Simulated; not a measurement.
A starting guess for WS$_{2}$:

```xyz
3
Lattice="0.0000 3.0137 3.0137 3.0137 0.0000 3.0137 3.0137 3.0137 0.0000" Properties=species:S:1:pos:R:3 pbc="T T T"
W      0.0000     0.0000     0.0000
S      1.5069     1.5069     1.5069
S      4.5206     4.5206     4.5206
```

Problem. What pressure does PBE in a plane-wave PAW code find here?

Solution. -9.7 GPa.

Problem. Cell and atoms are relaxed under the start's symmetry. What changes?

Solution. The volume shrinks by 7.5 % and the energy changes by -45 meV/atom; space group Fm-3m. Structure at the end of this first relaxation, on a coarse k-mesh:
```xyz
3
Lattice="0.0000 2.9362 2.9362 2.9362 0.0000 2.9362 2.9362 2.9362 0.0000" Properties=species:S:1:pos:R:3 pbc="T T T"
W      0.0000     0.0000     0.0000
S      1.4681     1.4681     1.4681
S      4.4043     4.4043     4.4043
```

A made-up cell: these elements were put on the sites of a structure type; neither database checked (COD, Materials Project) lists it. It is not the phase usual at ambient conditions (space group No. 194). The PBE relaxation kept the symmetry of its start; its stability against distortions is not shown here. No spin polarisation was allowed. Spin–orbit coupling is left out wherever it is not named.

Potentials: the later of the program's two PAW sets.
